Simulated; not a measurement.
## Cost of a DFT run on Ca2V2PbO8

```yaml
crystal:
  lattice:
    - [2.864824966, 1.6540074653, 6.4605576212]
    - [-2.864824966, 1.6540074653, 6.4605576212]
    - [0.0, -3.3080149306, 6.4605576212]
  atoms:
    - { symbol: Ca, position: [0.805205, 0.805205, 0.805205] }
    - { symbol: Ca, position: [0.00017, 0.00017, 0.00017] }
    - { symbol: V, position: [0.403751, 0.403751, 0.403751] }
    - { symbol: V, position: [0.597962, 0.597962, 0.597962] }
    - { symbol: Pb, position: [0.195296, 0.195296, 0.195296] }
    - { symbol: O, position: [0.735308, 0.232933, 0.735308] }
    - { symbol: O, position: [0.232933, 0.735308, 0.735308] }
    - { symbol: O, position: [0.735308, 0.735308, 0.232933] }
    - { symbol: O, position: [0.261592, 0.768003, 0.261592] }
    - { symbol: O, position: [0.768003, 0.261592, 0.261592] }
    - { symbol: O, position: [0.261592, 0.261592, 0.768003] }
    - { symbol: O, position: [0.316239, 0.316239, 0.316239] }
    - { symbol: O, position: [0.686639, 0.686639, 0.686639] }
kpoints:
  mp_grid: { grid: [4, 4, 4] }
scf:
  occupations: { method: fermi_dirac, width: 0.02 }
hamiltonian:
  xc: r2scan
  pseudopotentials: { kind: paw }
output:
  forces: true
  stress: true
  populations: true
  efg:
    quadrupole_moments_barn: { Ca: -0.0408, V: -0.052, O: -0.02558 }
    contact_densities: true
```

```sh
dft run input.yaml --threads 1 --pin off --max-ram 2560MiB --backend cpu --events-out ev --progress --plain --runs-dir out
```

It runs on 1 thread of Intel Xeon 6975P-C (Granite Rapids) (x86_64; 16 cores open to the job, memory cap 2.5 GiB, no GPU), a shared host with a load of 0.4 a core.

Question: How much time and memory should be set aside?

Answer: About 29 s of wall time (29 s of CPU time) and 1.2 GiB. The run holds 108 valence electrons in 67 bands, about 4667 plane waves a k-point and 13 irreducible k-points, and took 11 SCF iterations. Times on a shared host vary by tens of per cent.
